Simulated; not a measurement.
Here is the system:

TaMoN:
```
CELL_PARAMETERS angstrom
      3.06634     0.00000     0.00000
      0.00000     3.06634     0.00000
      0.00000     0.00000     7.74493
ATOMIC_POSITIONS crystal
  Mo 0.00000 0.50000 0.90326
  Mo 0.50000 0.00000 0.09674
  Ta 0.00000 0.50000 0.33611
  Ta 0.50000 0.00000 0.66389
  N  0.00000 0.50000 0.62489
  N  0.50000 0.00000 0.37511
```

This is the PBEsol-relaxed structure.

All from DFT-PBEsol with PAW potentials, unless another level is named. Predict the electronic character.

metallic (no gap).

Predict the density of states at the Fermi level.

0.25 states/eV per atom (mean over ±0.08 eV).

And the formation energy from the elements (no fitted shifts)?

-0.89 eV/atom.

What about the gap with spin–orbit coupling?

none (metallic).

Space group P4/nmm. The workflow started from an entry of the Crystallography Open Database (COD). Its standing as an ambient phase is unchecked. Symmetry was held in the PBEsol relaxation; its stability against distortions is not shown here. No spin polarisation was allowed. The references are the lowest solids computed at this level, not always the standard phases (solids in place of the gases). Scalar-relativistic: spin–orbit coupling is off unless named, which matters more the heavier the elements.

Potentials: the later of the program's two PAW sets.
